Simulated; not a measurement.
Values for one crystal, relaxed and computed with an electronic-structure code at the PBE level (PAW); other levels are named.

Volume per atom: 9.67 Å³
Electronic character: metallic (no gap)
Bulk modulus (Birch–Murnaghan fit): 1900 kbar
Pressure derivative B′: 5.0
Density of states at the Fermi level: 0.23 states/eV per atom (mean over ±0.08 eV)
Formation energy from the elements (no fitted shifts): -2.12 eV/atom

**Question.** Which of these materials gives this?
(A) W3N, A15 (Cr3Si type)
(B) YNbN3, R3c (Y on 6a, Nb on 6a, N on 18b)
(C) V2SiN, P6_3/mmc (V on 4f, Si on 2d, N on 2a)
(D) MgTiNO, P4/nmm (Ti on 2c, N on 2c, Mg on 2c, O on 2c)

**Answer.** D, MgTiNO, P4/nmm (Ti on 2c, N on 2c, Mg on 2c, O on 2c)

The start of the workflow was typed in or built on a structure type; neither database checked (COD, Materials Project) lists it. Whether it is the stable phase at ambient conditions was not checked. The PBE relaxation kept the symmetry of its start; its stability against distortions is not shown here. The workflow began spin-polarised and lost its moments. The compound may be a true metal, but semilocal functionals without U, or a wrong spin order, can also close a gap. The references are the lowest solids computed at this level, not always the standard phases (solids in place of the gases).

Potentials: the earlier of the program's two PAW sets.
